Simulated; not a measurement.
Is this Ga₂SbP₃ stable against decomposition?

All numbers below come from an electronic-structure code, DFT PBE, scalar-relativistic, plane waves, PAW. Settings: cutoff 420 eV, Γ-centred meshes spaced at most about 0.3 Å⁻¹, and about 0.25 Å⁻¹ or finer for metals (2π included), Gaussian smearing. No spin polarisation.

Energies over the elements count from the elements' standard structures at the same level, with no fitted energy shifts. The references include black phosphorus.

Temperature and zero-point effects are left out. These runs have no spin–orbit coupling, which can matter for Sb. The reference form of P is held partly by dispersion forces, which this level lacks.

The competitors are the elements and 5 reference phases of this chemical system (from databases or known types: Ga3Sb, GaP, GaSb, GaSb3, SbP), relaxed at the same level; other known phases may be missing.

The candidate was reached from: MgSc3Ru2 type (P4/mmm).

```yaml
crystal:
  lattice:
    - [3.46678, 0.00000, 0.00000]
    - [0.00000, 3.46678, 0.00000]
    - [0.00000, 0.00000, 9.06742]
  atoms:
    - { symbol: Ga, position: [0.50000, 0.50000, 0.83841] }
    - { symbol: Ga, position: [0.50000, 0.50000, 0.16159] }
    - { symbol: Sb, position: [0.50000, 0.50000, 0.50000] }
    - { symbol: P, position: [0.00000, 0.00000, 0.00000] }
    - { symbol: P, position: [0.00000, 0.00000, 0.72263] }
    - { symbol: P, position: [0.00000, 0.00000, 0.27737] }
```

The lowest competing mixture at this composition:

```json
{"phase": "Sb", "space group": "-", "source": "element", "share of atoms": "0.1667", "ΔE_f (eV/atom)": "-0.0015"}
{"phase": "P", "space group": "-", "source": "element", "share of atoms": "0.1667", "ΔE_f (eV/atom)": "-0.0005"}
{"phase": "GaP", "space group": "F-43m (No. 216)", "source": "Materials Project", "share of atoms": "0.6667", "ΔE_f (eV/atom)": "-0.432"}
```

The lowest database cells of Sb (-0.0015) and P (-0.0005) lie slightly below the reference, hence the non-zero entries.

Q: What are the hull's energy here, the candidate's formation energy and its margin?

A: The hull lies at -0.288 eV/atom, the weighted sum of the last column. The candidate has 0.338 eV/atom, which is 0.63 eV/atom above it. The candidate matches no cell in the subsets of the Crystallography Open Database and the Materials Project at hand. A phase this far over the hull is unlikely to be made.
